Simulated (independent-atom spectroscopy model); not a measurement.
## X-ray reflectivity of Al / SrTiO₃

Model calculation of the specular X-ray reflectivity by Parratt recursion with Névot-Croce roughness and Henke factors; no beam divergence or background; θ is the grazing angle of incidence, not 2θ. Photon energy 10000 eV; layers from the top.

```csv
layer,density (g/cm³),thickness (nm),roughness of its top (nm)
Al,2.58,2.89,0.49
SrTiO₃,5.12,substrate,0.76
```

```csv
θ (°),log₁₀ R
0.1,-0.01
0.15,-0.02
0.2,-0.03
0.25,-0.17
0.3,-1.21
0.35,-1.78
0.4,-2.25
0.45,-2.71
0.5,-3.18
0.55,-3.71
0.6,-4.34
0.65,-4.77
0.7,-4.55
0.75,-4.34
0.8,-4.22
0.85,-4.17
0.9,-4.16
0.95,-4.19
1,-4.24
1.05,-4.31
1.1,-4.39
1.15,-4.49
1.2,-4.60
1.25,-4.72
1.3,-4.86
1.35,-5.00
1.4,-5.15
1.45,-5.31
1.5,-5.47
1.55,-5.63
1.6,-5.80
1.65,-5.95
1.7,-6.10
1.75,-6.23
1.8,-6.34
1.85,-6.45
1.9,-6.54
1.95,-6.62
2,-6.70
2.05,-6.79
2.1,-6.87
2.15,-6.96
2.2,-7.06
2.25,-7.16
2.3,-7.27
2.35,-7.38
2.4,-7.49
2.45,-7.61
2.5,-7.73
2.55,-7.85
```

The reflectivity stays below one half from 0.3° on. Away from its ends the grid shows 1 minimum deeper than 0.02 in log₁₀ R, and log₁₀ R is -7.8 at 2.55°.
